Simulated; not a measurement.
Simulated powder pattern, Cu Kα, λ = 1.54184 Å (kinematic, ideal powder, no thermal factors, no anomalous dispersion; the 30 strongest lines at most, above 1 %, up to 2θ = 90°):

| 2θ (°) | d (Å) | I/Imax (%) |
|---|---|---|
| 23.68 | 3.758 | 100 |
| 27.40 | 3.255 | 31 |
| 39.14 | 2.301 | 55 |
| 46.26 | 1.963 | 49 |
| 48.45 | 1.879 | 8.5 |
| 56.56 | 1.627 | 9.3 |
| 62.16 | 1.493 | 20 |
| 63.97 | 1.455 | 11 |
| 70.93 | 1.329 | 19 |
| 75.97 | 1.253 | 15 |
| 84.13 | 1.151 | 5.9 |
| 88.97 | 1.100 | 15 |

The pattern belongs to a structure relaxed with PBE in a plane-wave PAW code.

Task: Which of these materials gives this?
A. Te2Mo, Pnnm (Mo on 2a, Te on 4g)
B. MgSe, P4_2/mmc (Mg on 2c, Se on 2e)
C. MgTe, zinc blende
D. CuI, zinc blende

Result: C, MgTe, zinc blende

Task: Give the lattice parameters.

Result: a = 6.509 Å.

Space group F-43m (zinc blende). Symmetry was held in the PBE relaxation. Spin–orbit coupling is left out wherever it is not named.

Potentials: the later of the program's two PAW sets.
